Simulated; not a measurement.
Phonons of AlOs (CsCl type) at Γ, X = (0.5, 0.0, 0.0), M = (0.5, 0.5, 0.0), R = (0.5, 0.5, 0.5).

AlOs (CsCl type)

```
CELL_PARAMETERS angstrom
      2.97296     0.00000     0.00000
      0.00000     2.97296     0.00000
      0.00000     0.00000     2.97296
ATOMIC_POSITIONS crystal
  Al 0.00000 0.00000 0.00000
  Os 0.50000 0.50000 0.50000
```

The numbers are results of LDA (plane waves to 420 eV, PAW, scalar-relativistic), not measurements. DFPT wavenumbers on a 16×16×16 k mesh, in cm⁻¹ and rounded to 5; i marks imaginary ones, q is in fractions of the reciprocal vectors of the cell shown, and the three acoustic modes at Γ are left out. AlOs is run without spin polarisation. AlOs was relaxed with its symmetry unable to fall. Spin-orbit coupling is left out, though Os is heavy. This structure of AlOs comes from the Materials Project and wasn't matched to a measured cell, so whether it has been observed is unchecked.

```
q                              wavenumbers (cm⁻¹)
-------------------  ----------------------------
Γ                                        330 (×3)
X = (0.5, 0.0, 0.0)  135 (×2), 165, 315 (×2), 370
M = (0.5, 0.5, 0.0)   70 (×2), 170, 305, 365 (×2)
R = (0.5, 0.5, 0.5)            130 (×3), 360 (×3)
```

The structure shows no imaginary mode at these points (lowest 70 cm⁻¹ at M = (0.5, 0.5, 0.0)); other wave vectors were not tested.

Highest mode: 370 cm⁻¹ at X = (0.5, 0.0, 0.0).
